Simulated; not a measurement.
# BN (h-BN type, space group P6_3/mmc), sliding energy surface of a bilayer

A bilayer cut from bulk BN (h-BN type, space group P6_3/mmc), in the bulk's stacking and in-plane cell, with 15 Å of vacuum. The upper layer (atoms 3 to 4) slides over the lower.

```yaml
crystal:
  lattice:
    - [2.50643, 0.00000, 0.00000]
    - [1.25322, 2.17063, 0.00000]
    - [0.00000, 0.00000, 18.30692]
  atoms:
    - { symbol: B, position: [0.66667, 0.66667, 0.40817] }
    - { symbol: N, position: [0.33333, 0.33333, 0.40808] }
    - { symbol: B, position: [0.33333, 0.33333, 0.59183] }
    - { symbol: N, position: [0.66667, 0.66667, 0.59192] }
```

In-plane vectors a = (2.506, 0.000) Å, b = (1.253, 2.171) Å, area 5.44 Å². The shift is x·a + y·b, and the map repeats with period 1 in x and y. Atoms relax along the normal only. γ = [E(shift) − E(0)] / area.

These are PBE-D3(BJ) (plane waves to 420 eV, PAW, scalar-relativistic) values and carry that method's errors. k mesh 15×15×1 (Γ-centred), Fermi-Dirac smearing 0.05 eV. Energies are extrapolated to zero smearing. Forces were relaxed to 0.02 eV/Å only, which leaves the soft interlayer gap uncertain by some hundredths of an Å. BN was relaxed with its symmetry unable to fall. The zero of γ is zero shift.

γ (mJ/m²), with x across and y down:

| y \ x | 0.000 | 0.167 | 0.333 | 0.500 | 0.667 | 0.833 |
|---|---|---|---|---|---|---|
| 0.000 | 0.0 | 9.0 | 24.7 | 31.5 | 24.7 | 9.0 |
| 0.167 | 9.0 | 11.9 | 14.6 | 14.6 | 11.9 | 9.0 |
| 0.333 | 24.7 | 14.6 | 8.8 | 14.6 | 24.7 | 29.1 |
| 0.500 | 31.5 | 14.6 | 14.6 | 31.5 | 45.3 | 45.3 |
| 0.667 | 24.7 | 11.9 | 24.7 | 45.3 | 53.2 | 45.3 |
| 0.833 | 9.0 | 9.0 | 29.1 | 45.3 | 45.3 | 29.1 |

gap between the layers (Å), with x across and y down:

```
y \ x  0.000  0.167  0.333  0.500  0.667  0.833
-----  -----  -----  -----  -----  -----  -----
0.000   3.36   3.38   3.45   3.49   3.45   3.38
0.167   3.38   3.39   3.39   3.39   3.39   3.38
0.333   3.45   3.39   3.37   3.39   3.45   3.48
0.500   3.49   3.39   3.39   3.49   3.52   3.52
0.667   3.45   3.39   3.45   3.52   3.57   3.52
0.833   3.38   3.38   3.48   3.52   3.52   3.48
```

Derived quantities:

| Quantity | Result |
|---|---|
| Local minima besides zero shift | (x, y) = (2/6, 2/6) at 8.8 mJ/m² |
| Highest γ on the easiest grid path from zero shift to a (an upper estimate of the barrier on so coarse a grid) | 14.6 mJ/m² |
| Stacking at the highest point | N above N |
| Lowest place on the grid | x = 0.000, y = 0.000 (0.0 mJ/m²) |
| Highest place on the grid | x = 0.667, y = 0.667 (53.2 mJ/m²) |

(The slope of γ gives the shear force per area between the displaced halves; near zero shift its curvature is an elastic stiffness.)
